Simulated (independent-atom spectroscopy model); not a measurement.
## Simulated characterisation of LaAs₂

Density 6.274 g/cm³ (from a DFT-relaxed cell); formula mass 289 g/mol; mass fractions La 48.1 %, As 51.9 %.

**Photoelectron survey.** Simulated without chemical shifts from Dirac-Slater cross sections, dipole angular factors and TPP-2M paths; analyser transmission is flat. The TPP-2M gap parameter is set to 0, which shortens the paths if the solid is an insulator. At this photon energy non-dipole terms are ignored and TPP-2M is extrapolated. Listed are full shells bound by more than 14 eV, with kinetic energy above 150 eV and area above 1 % of the strongest (a doublet is listed only if both partners pass the cuts on binding and kinetic energy, and then whole if its stronger partner passes 1 %); Auger lines and the 2s levels of N, O and F are left out, and shallow levels are bands in real solids.

Conditions: photon energy 5414.7 eV, 54.7° between source and analyser.

```csv
binding energy (eV),assignment,relative intensity
16.8,La 5p3/2,2.7
19.3,La 5p1/2,1.6
34.3,La 5s,1.9
41.7,As 3d,2.7
102.5,La 4d5/2,8.3
105.3,La 4d3/2,6.0
141.2,As 3p3/2,15.8
146.2,As 3p1/2,8.6
196.0,La 4p3/2,17.3
204.7,As 3s,17.8
205.8,La 4p1/2,9.6
274.7,La 4s,10.0
836.0,La 3d5/2,41.2
853.0,La 3d3/2,29.7
1128.0,La 3p3/2,71.1
1209.0,La 3p1/2,38.7
1323.6,As 2p3/2,100.0
1359.1,As 2p1/2,53.9
1362.0,La 3s,34.1
1527.0,As 2s,88.6
```

**Electron-excited X-ray lines.** Line intensities are computed for a thin foil, without absorption or detector efficiency. Only a fixed set of main lines is modelled (Kα, Kβ; from Sc Lℓ, Lη, Lα, Lβ1-4,6,15, Lγ1-3; from Gd Mα and Mβ, which are rough), and Siegbahn partners within 80 eV are merged at their weighted mean. Lines under 0.5 % are left out.

Conditions: 60 keV beam, spectrum up to 10 keV.

```
energy (keV)  assignment  relative intensity
       1.120       As Lℓ                 4.7
       1.155       As Lη                 1.8
       1.282    As Lα1,2               100.0
       1.317      As Lβ1                42.2
       1.384    As Lβ3,4                 5.9
       4.121       La Lℓ                 1.5
       4.649    La Lα1,2                39.8
       5.042      La Lβ1                17.4
       5.062      La Lβ4                 2.6
       5.143      La Lβ3                 4.0
       5.384   La Lβ2,15                 6.5
       5.792      La Lγ1                 2.9
       6.069    La Lγ2,3                 1.6
```

**Photon attenuation.** Computed as the mass-weighted sum of elemental attenuation coefficients from the Elam tables.

```csv
hν (keV),μ/ρ (cm²/g),half-value layer (mm),photo (%),coherent (%),incoherent (%)
9.48,133.5,0.00827,98.1,1.8,0.0
10,116.0,0.00952,97.9,2.0,0.1
10.8,94.46,0.0117,97.7,2.3,0.1
15,83.52,0.0132,98.1,1.8,0.1
20,38.69,0.0286,97.1,2.7,0.2
50,8.849,0.125,95.6,3.1,1.3
80,2.544,0.434,90.5,4.9,4.6
100,1.424,0.776,86.0,5.9,8.0
140,0.6235,1.77,75.2,7.4,17.4
661.7,0.07487,14.8,9.6,3.2,87.2
```

**Electron mean free paths.** Calculated: TPP-2M for λ, Dirac partial waves of free atoms for elastic scattering, and the effective attenuation length L = λ(1 − 0.738 ω), ω being the single-scattering albedo. The TPP-2M gap parameter is set to 0, which shortens the paths if the solid is an insulator. Both formulas are extrapolated above 2 keV.

TPP-2M valence count per formula unit: 19; free-electron plasmon energy 18.5 eV.

| energy (eV) | inelastic λ (nm) | elastic (nm) | transport (nm) | albedo | attenuation length (nm) |
| --- | --- | --- | --- | --- | --- |
| 100 | 0.508 | 0.326 | 1.37 | 0.270 | 0.407 |
| 200 | 0.683 | 0.448 | 1.46 | 0.318 | 0.522 |
| 500 | 1.21 | 0.681 | 2.65 | 0.313 | 0.931 |
| 1260 | 2.40 | 1.11 | 7.33 | 0.246 | 1.96 |
| 2000 | 3.44 | 1.43 | 13.2 | 0.207 | 2.92 |
| 7180 | 9.81 | 3.13 | 83.0 | 0.106 | 9.05 |
| 8000 | 10.7 | 3.36 | 97.7 | 0.099 | 9.96 |
| 10000 | 13.0 | 3.88 | 137 | 0.087 | 12.2 |
